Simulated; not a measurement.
# Mg₃Zn: distorted cells

Level of theory: DFT PBE, scalar-relativistic, plane waves, PAW.

Plane waves to 420 eV, a k mesh through Γ of 15×15×6 on the computed 4-atom cell and Gaussian smearing (0.10 eV); no spin polarisation.

Reference cell:

```xyz
4
Lattice="3.1013 0.0000 0.0000 -1.5507 2.6858 0.0000 0.0000 0.0000 9.6936" Properties=species:S:1:pos:R:3 pbc="T T T"
Mg    0.0000    0.0000    0.0000
Mg    1.5507    0.8953    7.0852
Mg    1.5507    0.8953    2.6084
Zn    0.0000    0.0000    4.8468
```

Each variant moves atoms of this cell by the vectors given, if any (Å), and then applies a symmetric strain (tensor components, Cartesian axes). The reference cell isn't relaxed at this level. Energies are per atom at zero smearing, counted from the lowest variant. Pressure is positive in compression.

1. strain (xx yy zz yz xz xy, %) 4.79 4.79 -4.21 0.00 0.00 0.00; moves: Mg2 (0.000, 0.000, -0.042); Mg3 (0.000, 0.000, 0.042)
2. strain (xx yy zz yz xz xy, %) 7.82 7.82 -1.18 0.00 0.00 0.00; moves: Mg2 (0.000, 0.000, 0.354); Mg3 (0.000, 0.000, -0.354)
3. strain (xx yy zz yz xz xy, %) -1.40 -1.40 7.60 0.00 0.00 0.00; moves: Mg2 (0.000, 0.000, -0.354); Mg3 (0.000, 0.000, 0.354)
4. strain (xx yy zz yz xz xy, %) -0.85 -0.85 -3.85 0.00 0.00 0.00; moves: Mg2 (0.000, 0.000, -0.042); Mg3 (0.000, 0.000, 0.042)

Q: Order the variants by energy, lowest first.

A: 1 (0.0 meV/atom), 4 (14.4 meV/atom), 3 (92.5 meV/atom), 2 (123.8 meV/atom).

Q: Order them by pressure, highest first.

A: 4 (4.53 GPa), 3 (2.93 GPa), 1 (-0.25 GPa), 2 (-1.78 GPa).

Time and hardware: 4 timed runs behind this (PBE single point; inputs of 4 atoms) needed 6.4 to 8 s of wall time each, on one thread (processor not recorded). Launch command: `dft run input.yaml --threads 1 --pin off --max-ram 1331MiB --backend cpu --events-out ev --progress --plain --runs-dir out`. The program was a development build.
